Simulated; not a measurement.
The cell whose phonons are given is a generated cell of NiO: the first start was made by placing the elements on the sites of a structure type, and the end was not matched to a known phase here, so it may be hypothetical. Known forms of NiO include space group No. 225.

Phonons of a relaxed structure of NiO by density-functional perturbation theory (low response-accuracy setting, no LO–TO term) at Γ and zone-boundary points with q components 0 or ½ of the primitive reciprocal vectors. Method: PBEsol (plane waves to 420 eV, PAW, scalar-relativistic). Γ-centred k-mesh 10×10×12, Fermi–Dirac smearing 0.05 eV. The values are rounded to 5 cm⁻¹; in metals and narrow-gap cells they move by 10 % and more with mesh and smearing.

```yaml
crystal:
  lattice:
    - [3.68316, 0.00000, 0.00000]
    - [0.00000, 3.68316, 0.00000]
    - [0.00000, 0.00000, 2.99158]
  atoms:
    - { symbol: Ni, position: [0.50000, 0.00000, 0.13027] }
    - { symbol: Ni, position: [0.00000, 0.50000, 0.86973] }
    - { symbol: O, position: [0.00000, 0.00000, 0.00000] }
    - { symbol: O, position: [0.50000, 0.50000, 0.00000] }
```

Space group P4/nmm (No. 129).

| q | wavenumbers (cm⁻¹; i marks imaginary) |
|---|---|
| Γ | 0 (×3), 165, 235 (×2), 315, 325, 555 (×2), 620 (×2) |
| X (½, 0, 0) | 80 (×2), 175 (×2), 245 (×2), 340 (×2), 530 (×2), 575 (×2) |
| M (½, ½, 0) | 80 (×2), 140 (×2), 330 (×2), 345 (×2), 450 (×2), 580 (×2) |
| Z (0, 0, ½) | 10 (×2), 85, 155, 235 (×2), 360, 380, 545 (×2), 610 (×2) |

No instability shows at these points (nothing beyond 15i cm⁻¹, the threshold used here). Other wavevectors were not sampled, so this does not prove stability.

No spin polarisation in the result. A magnetic state may lie lower. Real NiO is an antiferromagnetic insulator. No Hubbard U is applied. A magnetic insulating state can be missed without it.
